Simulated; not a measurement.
A starting guess for Ce:

```
CELL_PARAMETERS angstrom
      0.00000     2.58000     2.58000
      2.58000     0.00000     2.58000
      2.58000     2.58000     0.00000
ATOMIC_POSITIONS crystal
  Ce 0.00000 0.00000 0.00000
```
Starting moments (μB, in the order of the atoms Ce): 1.0.

Q: What pressure does plane-wave PAW r²SCAN find here?

A: -1.5 GPa.

Q: Cell and atoms are relaxed under the start's symmetry. What changes?

A: The volume shrinks by 25.9 % and the energy changes by -138 meV/atom; space group Fm-3m. Structure at the end of this first relaxation, on a coarse k-mesh:
```
CELL_PARAMETERS angstrom
      0.00000     2.33493     2.33493
      2.33493     0.00000     2.33493
      2.33493     2.33493     0.00000
ATOMIC_POSITIONS crystal
  Ce 0.00000 0.00000 0.00000
```

The cell was relaxed with r²SCAN under the symmetry of its start. The workflow began spin-polarised and lost its moments. The 4f shell is in the valence. No Hubbard U is applied. Spin–orbit coupling is left out wherever it is not named.

Potentials: the later of the program's two PAW sets.
